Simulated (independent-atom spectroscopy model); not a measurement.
Computed as the mass-weighted sum of elemental attenuation coefficients from the Elam tables. Densities come from database cells, mostly DFT-relaxed, and some compounds are hypothetical. Photon energy 15 keV.

**Question.** Which material comes closest to a target of 95 for μ/ρ (cm²/g)?
A. Li₄Mn₃Cu₃Te₂O₁₆ (4.876 g/cm³)
B. CaZn₁₁ (6.77 g/cm³)
C. Cu₁₂As₄S₁₃ (4.709 g/cm³)
D. Lu₂Ni₃B₆ (8.671 g/cm³)
E. Mn₃CrTe₄ (6.503 g/cm³)
F. MgCrF₅ (3.207 g/cm³)

**Answer.** D. The values are MgCrF₅ 16.16; Li₄Mn₃Cu₃Te₂O₁₆ 40.07; Mn₃CrTe₄ 50.30; Cu₁₂As₄S₁₃ 62.51; CaZn₁₁ 78.47; Lu₂Ni₃B₆ 94.99.
